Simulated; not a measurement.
V3Si:
```
CELL_PARAMETERS angstrom
      4.67751     0.00000     0.00000
      0.00000     4.67751     0.00000
      0.00000     0.00000     4.67751
ATOMIC_POSITIONS crystal
  Si 0.00000 0.00000 0.00000
  Si 0.50000 0.50000 0.50000
  V  0.25000 0.00000 0.50000
  V  0.50000 0.75000 0.00000
  V  0.75000 0.00000 0.50000
  V  0.50000 0.25000 0.00000
  V  0.00000 0.50000 0.75000
  V  0.00000 0.50000 0.25000
```
Starting moments (μB, in the order of the atoms Si Si V V V V V V): 0.0 0.0 0.3 0.3 0.3 0.3 0.3 0.3.

Relaxed with r²SCAN.

Task: Map the electron localisation function on the plane through (0.000, 0.000, 0.000) spanned by u = [1, 0, 0] and v = [0, 1, 0] in lattice vectors, from plane-wave PAW r²SCAN.

Result: x is the fraction of u, y of v (the angle between them is 90°; rows are the nearest grid lines); atoms in the plane: Si at (0.00, 0.00), V at (0.50, 0.75), V at (0.50, 0.25).
```
y \ x   0.000  0.0870  0.174  0.261  0.348  0.435  0.565  0.652  0.739  0.826  0.913   1.00
------  -----  ------  -----  -----  -----  -----  -----  -----  -----  -----  -----  -----
1.00    0.605   0.203  0.646  0.624  0.339  0.249  0.249  0.339  0.624  0.646  0.203  0.605
0.913   0.203   0.359  0.666  0.448  0.121  0.325  0.325  0.121  0.448  0.666  0.359  0.203
0.826   0.646   0.701  0.637  0.175  0.277  0.739  0.739  0.277  0.175  0.637  0.701  0.646
0.783   0.701   0.705  0.590  0.138  0.435  0.762  0.762  0.435  0.138  0.590  0.705  0.701
0.696   0.477   0.516  0.515  0.172  0.368  0.745  0.745  0.368  0.172  0.515  0.516  0.477
0.609   0.269   0.330  0.487  0.378  0.147  0.462  0.462  0.147  0.378  0.487  0.330  0.269
0.522   0.248   0.287  0.472  0.584  0.382  0.248  0.248  0.382  0.584  0.472  0.287  0.248
0.478   0.248   0.287  0.472  0.584  0.382  0.248  0.248  0.382  0.584  0.472  0.287  0.248
0.391   0.269   0.330  0.487  0.378  0.147  0.462  0.462  0.147  0.378  0.487  0.330  0.269
0.304   0.477   0.516  0.515  0.172  0.368  0.745  0.745  0.368  0.172  0.515  0.516  0.477
0.217   0.701   0.705  0.590  0.138  0.435  0.762  0.762  0.435  0.138  0.590  0.705  0.701
0.174   0.646   0.701  0.637  0.175  0.277  0.739  0.739  0.277  0.175  0.637  0.701  0.646
0.0870  0.203   0.359  0.666  0.448  0.121  0.325  0.325  0.121  0.448  0.666  0.359  0.203
0.000   0.605   0.203  0.646  0.624  0.339  0.249  0.249  0.339  0.624  0.646  0.203  0.605
```

The density is the valence pseudo-density with augmentation charge, so density and ELF within about 1 Å of a nucleus are not all-electron values.

Space group Pm-3n (A15 (Cr3Si type)). The r²SCAN relaxation kept the symmetry of its start. Spin order of the final state: ferromagnetic, the only order run, not a proven ground state. Other orbital occupations within this spin state were not tried.

Potentials: the later of the program's two PAW sets.
